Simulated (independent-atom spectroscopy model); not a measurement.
Simulated: angle-resolved photoelectron peak ratio of a uniform film on a substrate, with effective attenuation lengths from TPP-2M inelastic mean free paths (nominal band gaps) corrected for elastic scattering by the single-scattering albedo, Dirac-Hartree-Slater cross sections, magic-angle geometry in the dipole approximation. Angles are from the surface normal. Film Al (2.42 g/cm³) on MgO (3.58 g/cm³), photon energy 5414.7 eV, peaks Al 1s (film) and Mg 1s (substrate).

Attenuation lengths: 7.01 nm for the film peak in the film, 7.41 nm for the substrate peak in the film and 7.19 nm in the substrate.

Question: The model is R = R∞·[1 − exp(−d/(L_f cos θ))]/exp(−d/(L_s cos θ)), with L_f and L_s the lengths of the film and substrate peaks in the film, and R∞ = 1.333 the ratio of the two bulk signals. How thick is the film?

```
emission angle (°)  film/substrate ratio
                 0                 0.484
                10                 0.492
                20                 0.520
                30                 0.571
                40                 0.661
                45                 0.728
                50                 0.818
                55                 0.943
```

Answer: d = 2.2 nm. At normal emission 1 − exp(−d/L_f) = 0.269 and exp(−d/L_s) = 0.743, which gives R ≈ 0.484.
